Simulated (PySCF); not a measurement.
A molecule has these computed properties:

- dipole moment (PBE/def2-TZVP, PySCF; gas phase, geometry r2SCAN-D4/def2-SVP) = 2.73 D
- mean static polarisability (PBE/def2-TZVP, PySCF; gas phase, geometry r2SCAN-D4/def2-SVP) = 57.3 bohr³
- orbital gap (PBE/def2-TZVP, PySCF; gas phase, geometry r2SCAN-D4/def2-SVP) = 5.62 eV
- orbital gap (ωB97X/def2-TZVP, PySCF; gas phase, geometry r2SCAN-D4/def2-SVP) = 11.80 eV
- highest occupied level (PBE/def2-TZVP, PySCF; gas phase, geometry r2SCAN-D4/def2-SVP) = -7.06 eV
- dipole moment (ωB97X/def2-TZVP, PySCF; gas phase, geometry r2SCAN-D4/def2-SVP) = 2.91 D
- mean static polarisability (ωB97X/def2-TZVP, PySCF; gas phase, geometry r2SCAN-D4/def2-SVP) = 53.8 bohr³
- highest occupied level (ωB97X/def2-TZVP, PySCF; gas phase, geometry r2SCAN-D4/def2-SVP) = -10.82 eV

Question: To which candidate do these values belong?
A. CH7AlOP2 (SMILES C[O][Al]([PH2])[PH2])
B. H3GaOSe2 (SMILES [OH][Ga]([SeH])[SeH])
C. H4BrInN2 (SMILES [NH2][In]([NH2])[Br])
D. CH6FInO (SMILES CO.[F][InH2])

Answer: D, CH6FInO (SMILES CO.[F][InH2]). The others differ: CH7AlOP2 (SMILES C[O][Al]([PH2])[PH2]) has orbital gap 4.24 eV (PBE/def2-TZVP, PySCF; gas phase, geometry PBE0-D3(BJ)/def2-SVP) and highest occupied level -5.85 eV (PBE/def2-TZVP, PySCF; gas phase, geometry PBE0-D3(BJ)/def2-SVP); H3GaOSe2 (SMILES [OH][Ga]([SeH])[SeH]) has orbital gap 4.05 eV (PBE/def2-TZVP, PySCF; gas phase, geometry B3LYP-D3(BJ)/def2-SVP) and orbital gap 10.22 eV (ωB97X/def2-TZVP, PySCF; gas phase, geometry B3LYP-D3(BJ)/def2-SVP); H4BrInN2 (SMILES [NH2][In]([NH2])[Br]) has orbital gap 3.54 eV (PBE/def2-TZVP, PySCF; gas phase, geometry B3LYP-D3(BJ)/def2-SVP) and highest occupied level -6.02 eV (PBE/def2-TZVP, PySCF; gas phase, geometry B3LYP-D3(BJ)/def2-SVP).
